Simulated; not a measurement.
As in space group I4_132 (No. 214; As on 8a) under volume change, PBEsol in a plane-wave PAW code, scaled uniformly.

```
V (Å³/atom)  E − E(relaxed) (meV/atom)     P (GPa)
-----------  -------------------------  ----------
37.498                            38.1        3.54
38.734                            16.2        2.16
39.970                             4.0        1.04
41.206                             0.0        0.00
42.443                      (withheld)  (withheld)
43.679                      (withheld)  (withheld)
44.915                            30.2       -2.41
```

### Question
Some entries are withheld; supply them.

### Answer

- 43.679, E − E(relaxed) (meV/atom): 14.1
- 43.679, P (GPa): -1.74
- 42.443, E − E(relaxed) (meV/atom): 3.7
- 42.443, P (GPa): -0.93

### Question
What does a third-order Birch–Murnaghan fit give for V₀, B₀ and B′?

### Answer
V₀ = 41.19 Å³/atom, B₀ = 32.3 GPa, B′ = 3.3.

The start of the workflow was typed in or built on a structure type; neither database checked (COD, Materials Project) lists it. It is not the phase usual at ambient conditions (space group No. 166). The PBEsol relaxation kept the symmetry of its start. At this level the phase is dynamically unstable (imaginary phonons). The volume moved by 54 % from the start of the relaxation.

Potentials: the earlier of the program's two PAW sets. The files were generated under PBE; for other functionals the program regenerates the frozen cores, and for LDA and PBEsol the local potential too.
